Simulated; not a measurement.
In r²SCAN in a plane-wave PAW code, AlCrB in the orthorhombic phase (Cmcm; Al on 4c, B on 4c, Cr on 4c) relaxes to a = 2.983 Å, b = 13.806 Å, c = 2.947 Å. Its formation energy from the elements is -0.33 eV/atom, with no fitted shifts.

Electronic character: metallic (no gap). The magnetic state found is non-magnetic (starting moments vanished).

Bader charges are Al +0.99, B -1.16, Cr +0.16 e.

The start of the workflow was typed in or built on a structure type; neither database checked (COD, Materials Project) lists it. Its standing as an ambient phase is unchecked. The cell was relaxed with r²SCAN under the symmetry of its start; its stability against distortions is not shown here. The workflow began spin-polarised and lost its moments. The references are the lowest solids computed at this level, not always the standard phases.

Potentials: the later of the program's two PAW sets.
